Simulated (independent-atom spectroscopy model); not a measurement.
**Ion backscattering of Y₂Ga₉Ir₃**

Material: Y₂Ga₉Ir₃, density 9.917 g/cm³ (from a DFT-relaxed cell). Calculated for a thin film: kinematic factor at the mean atomic weight, Rutherford cross section in the laboratory frame with L'Ecuyer screening, area = atoms × cross section. Energy loss, isotope splitting and nuclear resonances are left out, resolution is ideal, and atoms about as light as the ion give no peak.

Input settings:

```yaml
task: "rbs"
elements: ["Y", "Ga", "Ir"]
counts: [2, 9, 3]
density: 9.917   # g/cm^3
ion: "He"
ion_energy: 2.0   # MeV
scattering_angle: 170   # deg
```

Conditions: 2 MeV ⁴He ions, scattering angle 170°.

| energy (keV) | assignment | relative intensity | kinematic factor | cross section (b/sr) |
| --- | --- | --- | --- | --- |
| 1592 | Ga | 48.9 | 0.7960 | 1.25 |
| 1672 | Y | 17.2 | 0.8362 | 1.98 |
| 1841 | Ir | 100.0 | 0.9207 | 7.67 |
